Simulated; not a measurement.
## TiPt3: field gradients at two levels of theory

Cell: an entry of the Crystallography Open Database (COD), whose atoms a relaxation with PBE at fixed cell left in place.

```
Ti Pt
1.0
     3.89700    0.00000    0.00000
     0.00000    3.89700    0.00000
     0.00000    0.00000    3.89700
Ti Pt
1 3
Direct
  0.00000 0.00000 0.00000
  0.00000 0.50000 0.50000
  0.50000 0.00000 0.50000
  0.50000 0.50000 0.00000
```

Sites (sets of like atoms) are named by element and the number of their first atom in this list.

First run. Method: Kohn–Sham DFT, PBE, plane waves and PAW, scalar-relativistic, 420 eV cutoff, Γ-centred 9×9×9 k-points, Fermi–Dirac smearing 0.05 eV.

```
site  atom  V_zz (10²¹ V/m²)     η
  Pt     2             -7.86  0.00
```

Second run. The same atoms and settings, except that the functional is r2SCAN and the cutoff is 500 eV.

Question: Given the first result, estimate the second.

Answer: 

```json
{"site": "Pt", "atom": "2", "V_zz": "-8.31", "η": "0.00", "change of V_zz": "-0.45"}
```

The largest change of V_zz is on Pt, from -7.86 to -8.31. In per cent, |V_zz| changes by +6 on Pt (all sites that start above 2). Sites without a gradient aren't listed.

The run finds no gap above 0.1 eV (a metal, or nearly one), so the gradients can move by 10 % or more with the k-mesh. Spin–orbit coupling is left out, which by the program's warning shifts gradients at and beside heavy atoms such as Pt by some per cent, and by up to a factor of two.
For the first run: At this cell the PBE pressure is 10 GPa, so with PBE the cell would grow if it were relaxed. The entry's cell may itself be off.
For the second run: At this cell the principal stresses reach 5 GPa in size with r2SCAN, which can matter for small gradients. With these PAW files V_zz is typically within 2 to 3 % of all-electron values, but misses above 10 % occur on Pt.

Run times: of two timed runs behind this (inputs of 4 atoms), the shorter took 7.5 s of wall time and the longer 17 s, on one thread of Arm Neoverse V1. Launch command: `dft run input.yaml --threads 1 --pin off --max-ram 3072MiB --backend cpu --events-out ev --progress --plain --runs-dir out`. The hosts were shared, and the program was a development build.
